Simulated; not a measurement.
# GaHgP2: balancing the decomposition

Method: DFT PBE, scalar-relativistic, plane waves, PAW. Settings: cutoff 420 eV, Γ-centred meshes spaced at most about 0.3 Å⁻¹, and about 0.25 Å⁻¹ or finer for metals (2π included), Gaussian smearing. No spin polarisation.

Energies over the elements count from the elements' standard structures at the same level, with no fitted energy shifts. The references include black phosphorus and crystalline Hg.

All energies are static (0 K, no zero-point motion). These runs have no spin–orbit coupling, which can matter for Hg. In GaHgP2 P-3m1 an odd number of electrons in the primitive cell allows no gap without spin; a larger cell or a magnetic state could open one. The reference form of P is held partly by dispersion forces, which this level lacks.

A trial structure of GaHgP2 (reached from: ordered mixture on the cation sites of nickel arsenide; relaxed: space group P-3m1 (No. 164), a = 3.595 Å, c = 6.874 Å) has a formation energy of 0.284 eV/atom. At its composition the lowest mixture among the elements and 3 reference phases computed alike (others may be missing) consists of these:

```
      phase             source  ΔE_f (eV/atom)
 Hg (solid)            element          -0.019
  P (solid)            element          -0.001
GaP (F-43m)  Materials Project          -0.432
```

The lowest database cells of Hg (-0.019) and P (-0.001) lie slightly below the reference, hence the non-zero entries.

Problem. Write the balanced decomposition and find its energy per atom, per formula unit and per mole of formula units.

Solution. Balancing Ga, Hg and P gives GaHgP2 → Hg + P + GaP. The left side holds 4 atoms, and the products take 1/4 (Hg), 1/4 (P) and 2/4 (GaP) of them. The mixture therefore lies at 1/4 × (-0.019) + 1/4 × (-0.001) + 2/4 × (-0.432) = -0.221 eV/atom. The reaction energy is -0.221 − (0.284) = -0.505 eV/atom. Times 4 atoms that is -2.020 eV per GaHgP2, and times 96.485 it is -195 kJ per mole of GaHgP2. Decomposition is downhill, so the trial structure is unstable against this mixture.
